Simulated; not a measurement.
GaAs, buckled honeycomb layer, relaxed and computed with two functionals (plane waves, PAW).

| functional | a (Å) | thickness (Å) | gap (eV) | IP (eV) |
|---|---|---|---|---|
| PBE | ___ | ___ | ___ | ___ |
| r²SCAN+D4 | 3.991 | 0.51 | 1.69 | 5.02 |

Question: Fill in the missing entries.

Answer: 
- PBE, a (Å): 4.044
- PBE, thickness (Å): 0.58
- PBE, gap (eV): 1.11
- PBE, IP (eV): 4.81

All cells were relaxed under the symmetry of their starts (and spin orders); stability against distortions was not tested throughout. Scalar-relativistic: spin–orbit coupling is off unless named, which matters more the heavier the elements. Constructed layers (a layer type filled with these elements): GaAs, buckled honeycomb layer; GaAs, buckled honeycomb layer.

Potentials: the later of the program's two PAW sets.

The program is a plane-wave DFT code.
